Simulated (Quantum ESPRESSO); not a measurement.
Field gradients of Y$_{2}$ClO$_{2}$F from PBE PAW (JTH datasets; density from pw.x of a modified build of Quantum ESPRESSO, gradients reconstructed from it by a script), 25 Ha, k-mesh 6×6×4 through Γ:

```
Y2ClFO2
1.0
    4.01969     0.00000     0.00000
    0.00000     4.01969     0.00000
    0.00000     0.00000     5.92066
Y O Cl F
2 2 1 1
Direct
  0.50000   0.00000   0.68357
  0.00000   0.50000   0.31643
  0.00000   0.00000   0.50000
  0.50000   0.50000   0.50000
  0.50000   0.50000   0.00000
  0.00000   0.00000   0.00000
```
The cell was made here from a computed Materials Project entry: one of 2 F replaced by Cl, cell and atoms relaxed (PBE without dispersion, pw.x of Quantum ESPRESSO, symmetry kept). The parent is YOF in P4/nmm; whether this form has been observed was not checked. The swapped cell is a model, not a known phase. Stability against distortions was not tested. The run has no spin polarisation.

Vzz is the sum of three terms, each taken along its main axis: the smooth valence density, the ions (nucleus and frozen core) with the augmentation charges of all other spheres, and the all-electron minus smooth density in the atom's own sphere. The split hangs on the datasets.  Cores are frozen. Against all-electron runs on small test molecules, this scheme's |Vzz| missed by −2 to +6 % on O, −3 to −9 % on Cl, −6 to +4 % (−29 % in KF) on F. Y had no test against all-electron runs. Where η passes 0.9 the sign of Vzz means little.

| site | smooth valence density | ions and other spheres | own sphere | Vzz (a.u.) |
|---|---|---|---|---|
| O1 (atom 3) | 0.194 | -0.211 | [?] | [?] |
| O2 (atom 4) | 0.164 | -0.180 | [?] | [?] |
| Cl (atom 5) | -0.095 | 0.111 | [?] | [?] |
| F (atom 6) | -0.016 | 0.074 | [?] | [?] |

Problem. Complete the blanks.

Solution. 
- O1 (atom 3), own sphere: -0.044
- O1 (atom 3), Vzz (a.u.): -0.060
- O2 (atom 4), own sphere: -0.053
- O2 (atom 4), Vzz (a.u.): -0.069
- Cl (atom 5), own sphere: 0.255
- Cl (atom 5), Vzz (a.u.): 0.271
- F (atom 6), own sphere: 0.315
- F (atom 6), Vzz (a.u.): 0.373
